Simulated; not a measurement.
Data sheet: MgO (DFT)

MgO:
```
MgO
1.0
    3.45166     0.00000     0.00000
   -1.72583     2.98923     0.00000
    0.00000     0.00000     4.13954
Mg O
2 2
Direct
  0.66667   0.33333   0.75000
  0.33333   0.66667   0.25000
  0.66667   0.33333   0.25000
  0.33333   0.66667   0.75000
```

Space group P6_3/mmc (No. 194); conventional cell a = 3.452 Å, b = 3.452 Å, c = 4.140 Å, α = 90.00°, β = 90.00°, γ = 120.00°.

Method: DFT-LDA with PAW potentials. Geometry: relaxed at this level of theory. Other levels are named where they apply.

Cell and energy:

```yaml
volume_per_atom: 10.68 Å³
density: 3.13 g/cm³
Formation energy from the elements (no fitted shifts): -2.82 eV/atom
```

Electronic structure:

```yaml
band_gap: 3.49 eV (direct)
valence_band_maximum: at Γ
conduction_band_minimum: at Γ
electron_effective_mass: 0.35, 0.35, 0.39 mₑ (principal values)
hole_effective_mass: 0.40, 2.0, 2.0 mₑ (principal values)
```

Mechanics:

```yaml
Bulk modulus (Birch–Murnaghan fit): 141 GPa
Pressure derivative B′: 4.1
Elastic constants (relaxed ions, GPa): C11 = 197, C12 = 137, C13 = 79.9, C33 = 287, C44 = 119
mechanical_stability: stable (all eigenvalues of C positive)
hill_bulk_and_shear_moduli: 141 and 65.9 GPa
Young's modulus: 171 GPa
Poisson's ratio: 0.30
debye_temperature_from_the_elastic_constants: 693 K
```

Dielectric response:

```yaml
Electronic dielectric constant ε∞ (DFPT): 3.00 (xx = yy), 3.02 (zz)
Static dielectric constant ε0 (ions relaxed, cell fixed): 5.86 (xx = yy), 9.18 (zz)
Born charges (a third of the trace): Mg +1.84, O -1.84 e
```

Phonons:

```yaml
Highest zone-centre frequency (without LO–TO term): 16.53 THz
zone_centre_stability: no imaginary mode at Γ
dynamical_stability_on_the_path: stable (no imaginary branch)
zero_point_energy: 75.9 meV/atom
Vibrational entropy at 300 K: 13.8 J/(K·mol of atoms)
```

The first step of the workflow began from a Materials Project structure, measured or hypothetical; the Crystallography Open Database copy checked does not list it. It is not the phase usual at ambient conditions (space group No. 225). Symmetry was held in the LDA relaxation. The references are the lowest solids computed at this level, not always the standard phases (solids in place of the gases).

Potentials: the earlier of the program's two PAW sets. The files were generated under PBE; for other functionals the program regenerates the frozen cores, and for LDA and PBEsol the local potential too.
